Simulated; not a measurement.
**Will it converge? LaFeAsO**

LaFeAsO is taken as a randomly packed, unrelaxed cell, 8 atoms in the cell.

```xyz
8
Lattice="5.5282 0.7026 -0.1364 -0.1789 4.8145 -0.2832 -0.1046 0.6795 5.4636" Properties=species:S:1:pos:R:3 pbc="T T T"
La    1.2100    3.9212    3.9247
La    3.3265    1.4731    2.9055
Fe    4.0189    4.3567    4.6784
Fe    0.3302    2.8265    1.2654
As    4.1795    1.2737    0.1874
As    3.1526    3.7770    1.3537
O     2.1579    1.7814    0.4984
O     5.1916    2.6598    4.1094
```

Numbers behind element symbols give the atom's place in this list.

Level of theory: DFT, r2SCAN, PAW, plane waves, scalar-relativistic (development build ahead of 0.2.0).

```json
{
  "Plane-wave cutoff": "500 eV",
  "k-point mesh": "3×4×3 (Γ-centred)",
  "Occupations": "Fermi–Dirac smearing, 0.05 eV",
  "Valence electrons": "96",
  "Spin": "off"
}
```

The starting density is a sum of atomic densities corrected by a trained network, so it is already close to self-consistency.

A semilocal functional without U tends to delocalise d and f electrons, and can give a metal where the real compound is an insulator. Spin is off, though the compound may be magnetic.

Default run: converged in 16 iterations, with no gap on the k-mesh. The search for lower states is off, and runs that name a mixer don't switch to direct minimisation.

Q: What happens with iteration limit 12?

A: Not converged after 12 iterations. The run is cut off after 12 iterations, too early to settle (residual 2.5e+00 eV at the start, 2.1e-06 eV at the end).

Q: What happens with linear mixing, β 0.3, no preconditioner (limit 60 iterations)?

A: Not converged after 60 iterations. The run falls into a cycle of 2 steps and the residual stays around 1e+03 eV: the energy estimate swings by 9.3 eV, as each step overshoots and the next one undoes it.

Q: What happens with Anderson, β 0.5, history 2, no preconditioner (limit 60 iterations)?

A: Cut off at the time limit after 36 iterations. The residual grows instead of falling: it starts at 2.5e+00 eV and lies around 2e+03 eV in the last third of the run, so the iteration is unstable (each step overshoots).

Q: What happens with linear mixing, β 0.7, no preconditioner (limit 60 iterations)?

A: Cut off at the time limit after 49 iterations. The residual grows instead of falling: it starts at 2.5e+00 eV and lies around 3e+04 eV in the last third of the run, so the iteration is unstable (each step overshoots).

Launched as:
```sh
dft run input.yaml --threads 2 --pin off --max-ram 5120MiB --backend cpu --events-out ev --progress --plain --runs-dir out
```

Machine: 2 threads of Intel(R) Xeon(R) Platinum 8259CL CPU @ 2.50GHz (Skylake/Cascade Lake), on a shared host.

Q: Estimate the wall time and peak memory of the default run on this machine.

A: 47 s, 0.89 GiB (16 iterations, 19 k-points after symmetry).
